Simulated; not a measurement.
How the vibrations of Sn₂Pt change with volume

Computed with DFT PBEsol, scalar-relativistic, plane waves, PAW. Cutoff 420 eV, 12×12×12 k-points (Γ-centred), Fermi-Dirac smearing of 0.15 eV. No spin polarisation. Phonons by linear response, acoustic sum rule imposed.

The cell, relaxed at this level:
```yaml
crystal:
  lattice:
    - [0.00000, 3.22859, 3.22859]
    - [3.22859, 0.00000, 3.22859]
    - [3.22859, 3.22859, 0.00000]
  atoms:
    - { symbol: Sn, position: [0.25000, 0.25000, 0.25000] }
    - { symbol: Sn, position: [0.75000, 0.75000, 0.75000] }
    - { symbol: Pt, position: [0.00000, 0.00000, 0.00000] }
```

In a metal, frequencies depend on the k mesh and the smearing, soft modes most. Spin–orbit coupling is left out, which can shift energies with elements as heavy as these.


Problem. Give the optical frequencies at Γ (cm⁻¹) at the three volumes and the mode Grüneisen parameters.

Solution.
| 0.98 V | V | 1.02 V | γ | degeneracy |
| --- | --- | --- | --- | --- |
| 137 | 130 | 124 | 2.52 | 3 |
| 149 | 143 | 137 | 2.12 | 3 |

Problem. What pressures hold the two strained cells, and what bulk modulus follows?

Solution. 2.26 GPa at 0.98 V and -1.99 GPa at 1.02 V, so B = −dP/d ln V ≈ 106 GPa.

Wall-clock times, where recorded: PBEsol single point (2 runs, 3 atoms), 6.2 to 6.6 s each; PBEsol cell relaxation (3 atoms), 30 s; PBEsol phonon run (3 runs), 83 to 99 s each. They ran on one thread of Arm Neoverse V1 or Arm Neoverse V2. Each time covers all that its run computed. The hosts were shared, and the program was a development build.
